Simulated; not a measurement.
ZnCdSe2:
```xyz
4
Lattice="4.0713 0.0000 0.0000 0.0000 4.0713 0.0000 0.0000 0.0000 5.8414" Properties=species:S:1:pos:R:3 pbc="T T T"
Zn     2.0357     2.0357     2.9207
Cd     0.0000     0.0000     0.0000
Se     0.0000     2.0357     4.2444
Se     2.0357     0.0000     1.5970
```

Cartesian axes are those of the cell as given.

**Question.** Give the high-frequency dielectric tensor and the Born effective charge tensors of the independent atoms from DFPT, LDA in a plane-wave PAW code.

**Answer.** 
ε∞:
```
8.04  0.00  0.00
0.00  8.04  0.00
0.00  0.00  7.97
```
Z* of atom 1 (Zn), rows: field, columns: displacement, in e:
```
2.15  0.00  0.00
0.00  2.15  0.00
0.00  0.00  1.83
```
Z* of atom 2 (Cd), rows: field, columns: displacement, in e:
```
2.07  0.00  0.00
0.00  2.07  0.00
0.00  0.00  2.34
```
Z* of atom 3 (Se), rows: field, columns: displacement, in e:
```
-2.24   0.00   0.00
 0.00  -1.97   0.00
 0.00   0.00  -2.08
```

Space group P-4m2. The workflow started from a Materials Project entry (that database holds measured and hypothetical structures alike); the Crystallography Open Database copy checked does not list it. Its standing as an ambient phase is unchecked. The cell was relaxed with LDA under the symmetry of its start; phonons on a q-mesh show no instability. Spin–orbit coupling is left out wherever it is not named.

Potentials: the later of the program's two PAW sets.
